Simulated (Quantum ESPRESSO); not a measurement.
## KNaCl2 (changed cell): field gradients at the nuclei

```
CELL_PARAMETERS angstrom
      2.10718     1.21658     6.81050
     -2.10718     1.21658     6.81050
      0.00000    -2.43317     6.81050
ATOMIC_POSITIONS crystal
  K  0.50000 0.50000 0.50000
  Na 0.00000 0.00000 0.00000
  Cl 0.74074 0.74074 0.74074
  Cl 0.25926 0.25926 0.25926
```
The cell was made here from a computed Materials Project entry: strained by -2 % along the unique axis and by +1 % across it, atoms relaxed (PBE without dispersion, pw.x of a modified build of Quantum ESPRESSO, symmetry kept). The parent is KNaCl2 in R-3m; whether this form has been observed was not checked. Stability against distortions was not tested.

Computed: field gradients by the PAW reconstruction of the field gradient on a scalar-relativistic PBE ground state (Quantum ESPRESSO, JTH datasets), 30 Ha, k-mesh 6×6×6 through Γ.

```
site             site symmetry  Vzz (10²¹ V/m²)   η_Q  ∣C_Q∣ (MHz)
---------------  -------------  ---------------  ----  -----------
K (atom 1)                 -3m            -0.80  0.00   1.14 (³⁹K)
Na (atom 2)                -3m             0.33  0.00  0.84 (²³Na)
Cl (atoms 3, 4)             3m            -0.45  0.00  0.89 (³⁵Cl)
```

Quadrupole moments taken as inputs (sizes, barn, from the tables of PySCF and pymatgen): ³⁹K 0.0585, ²³Na 0.104, ³⁵Cl 0.0817.

Convention: |Vzz| is the largest principal value, η_Q = (Vxx − Vyy)/Vzz, |C_Q| = |eQVzz/h|. Cores are frozen. Against all-electron runs on small test molecules, this scheme's |Vzz| missed by +10 % on K, −3 to −9 % on Cl. Na had no test against all-electron runs.
